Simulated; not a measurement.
A starting guess for SiO₂:

```yaml
crystal:
  lattice:
    - [4.95700, 0.00000, 0.00000]
    - [0.00000, 4.95700, 0.00000]
    - [0.00000, 0.00000, 6.89030]
  atoms:
    - { symbol: Si, position: [0.30470, 0.30470, 0.00000] }
    - { symbol: Si, position: [0.80470, 0.19530, 0.75000] }
    - { symbol: Si, position: [0.19530, 0.80470, 0.25000] }
    - { symbol: Si, position: [0.69530, 0.69530, 0.50000] }
    - { symbol: O, position: [0.23810, 0.11090, 0.18260] }
    - { symbol: O, position: [0.73810, 0.38910, 0.56740] }
    - { symbol: O, position: [0.26190, 0.61090, 0.06740] }
    - { symbol: O, position: [0.76190, 0.88910, 0.68260] }
    - { symbol: O, position: [0.88910, 0.76190, 0.31740] }
    - { symbol: O, position: [0.38910, 0.73810, 0.43260] }
    - { symbol: O, position: [0.61090, 0.26190, 0.93260] }
    - { symbol: O, position: [0.11090, 0.23810, 0.81740] }
```

Q: What pressure and largest force component does PBE (plane waves, PAW) find here?

A: 6.0 GPa and 0.49 eV/Å.

Q: Cell and atoms are relaxed under the start's symmetry. What changes?

A: The volume grows by 8.0 %; space group P4_12_12 (α-cristobalite). Structure at the end of this first relaxation, on a 5×5×4 k-mesh:
```yaml
crystal:
  lattice:
    - [5.07900, 0.00000, 0.00000]
    - [0.00000, 5.07900, 0.00000]
    - [0.00000, 0.00000, 7.08890]
  atoms:
    - { symbol: Si, position: [0.29450, 0.29450, 0.00000] }
    - { symbol: Si, position: [0.79450, 0.20550, 0.75000] }
    - { symbol: Si, position: [0.20550, 0.79450, 0.25000] }
    - { symbol: Si, position: [0.70550, 0.70550, 0.50000] }
    - { symbol: O, position: [0.24093, 0.09475, 0.17489] }
    - { symbol: O, position: [0.74093, 0.40525, 0.57511] }
    - { symbol: O, position: [0.25907, 0.59475, 0.07511] }
    - { symbol: O, position: [0.75907, 0.90525, 0.67489] }
    - { symbol: O, position: [0.90525, 0.75907, 0.32511] }
    - { symbol: O, position: [0.40525, 0.74093, 0.42489] }
    - { symbol: O, position: [0.59475, 0.25907, 0.92489] }
    - { symbol: O, position: [0.09475, 0.24093, 0.82511] }
```

The PBE relaxation kept the symmetry of its start.

Potentials: the later of the program's two PAW sets.
